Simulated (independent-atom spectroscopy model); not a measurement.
## YCuAs₂: calculated X-ray and electron spectroscopy data

Density 6.721 g/cm³ (from a cell in the Crystallography Open Database); formula mass 302 g/mol; mass fractions Y 29.4 %, Cu 21.0 %, As 49.6 %.

**X-ray fluorescence.** Calculated with the Sherman equation for a thick sample under monochromatic light: primary fluorescence only, ideal detector. Only a fixed set of main lines is modelled (Kα, Kβ; from Sc Lℓ, Lη, Lα, Lβ1-4,6,15, Lγ1-3; from Gd Mα and Mβ, which are rough), and Siegbahn partners within 80 eV are merged at their weighted mean. Lines under 1 keV or 0.3 % are left out.

Conditions: 15 keV photons, incidence 45°, take-off 45° from the surface.

| energy (keV) | assignment | relative intensity | depth (μm) |
| --- | --- | --- | --- |
| 8.041 | Cu Kα1,2 | 24.4 | 6.8 |
| 8.905 | Cu Kβ1,3 | 3.8 | 7.8 |
| 10.532 | As Kα1,2 | 100.0 | 7.2 |
| 11.724 | As Kβ1,3 | 16.8 | 8.2 |
| 11.864 | As Kβ2 | 0.63 | 8.4 |

The depth is the 1/e sampling depth of each line in this geometry.

**Photoelectron survey.** Peak areas are calculated for a homogeneous solid (computed cross sections, dipole angular factors, TPP-2M paths, tabulated binding energies of the elements, no chemical shifts). The TPP-2M gap parameter is set to 0, which shortens the paths if the solid is an insulator. At this photon energy non-dipole terms are ignored and TPP-2M is extrapolated. Listed are full shells bound by more than 14 eV, with kinetic energy above 150 eV and area above 1 % of the strongest (a doublet is listed only if both partners pass the cuts on binding and kinetic energy, and then whole if its stronger partner passes 1 %); Auger lines and the 2s levels of N, O and F are left out, and shallow levels are bands in real solids.

Conditions: photon energy 2984.3 eV, 54.7° between source and analyser.

Peaks as binding energy (eV) (assignment, relative intensity): 23.1 (Y 4p3/2, 2.3), 24.4 (Y 4p1/2, 1.3), 41.7 (As 3d, 5.8), 43.8 (Y 4s, 1.7), 75.1 (Cu 3p3/2, 5.0), 77.3 (Cu 3p1/2, 2.6), 122.5 (Cu 3s, 4.5), 141.2 (As 3p3/2, 17.7), 146.2 (As 3p1/2, 9.4), 155.8 (Y 3d5/2, 6.3), 157.7 (Y 3d3/2, 4.4), 204.7 (As 3s, 12.9), 298.8 (Y 3p3/2, 17.4), 310.6 (Y 3p1/2, 9.2), 392.0 (Y 3s, 9.8), 932.7 (Cu 2p3/2, 33.6), 952.3 (Cu 2p1/2, 17.6), 1096.7 (Cu 2s, 21.5), 1323.6 (As 2p3/2, 100.0), 1359.1 (As 2p1/2, 52.2), 1527.0 (As 2s, 46.2), 2080.0 (Y 2p3/2, 61.7), 2156.0 (Y 2p1/2, 30.8), 2373.0 (Y 2s, 16.5).

**Electron mean free paths.** Computed with TPP-2M (inelastic) and free-atom Dirac partial waves (elastic, transport); the effective attenuation length for overlayers is L = λ(1 − 0.738 ω) with albedo ω = λ/(λ + λ_tr). The TPP-2M gap parameter is set to 0, which shortens the paths if the solid is an insulator. Both formulas are extrapolated above 2 keV.

TPP-2M valence count per formula unit: 24; free-electron plasmon energy 21.0 eV.

```
energy (eV)  inelastic λ (nm)  elastic (nm)  transport (nm)  albedo  attenuation length (nm)
        500              1.14         0.638            2.27   0.334                    0.856
        604              1.30         0.705            2.78   0.318                    0.992
        621              1.32         0.716            2.86   0.316                     1.01
        700              1.44         0.763            3.25   0.307                     1.11
       1200              2.15          1.03            6.27   0.256                     1.75
       1400              2.43          1.12            7.65   0.241                     1.99
       3000              4.44          1.76            22.1   0.168                     3.89
       8000              10.0          3.36            98.4   0.092                     9.32
```

**X-ray optical constants.** Computed refractive index n = 1 − δ + iβ (Henke tables, independent atoms, no near-edge structure). The attenuation length counts photoabsorption alone, and no critical angle is given where β exceeds 0.3 δ.

```tsv
hν (eV)	δ	β	attenuation length (μm)	critical angle (°)
97.2	2.168e-02	2.597e-02	0.0391	–
524.9	3.142e-03	1.316e-03	0.143	–
676.8	1.964e-03	6.091e-04	0.239	–
896	1.047e-03	2.478e-04	0.444	2.62
1740	3.533e-04	1.182e-04	0.480	–
2984.3	1.369e-04	2.623e-05	1.26	0.948
6403.8	2.968e-05	1.604e-06	9.61	0.441
14000	6.180e-06	4.094e-07	17.2	0.201
```

The total electron density is 1.79 per Å³.
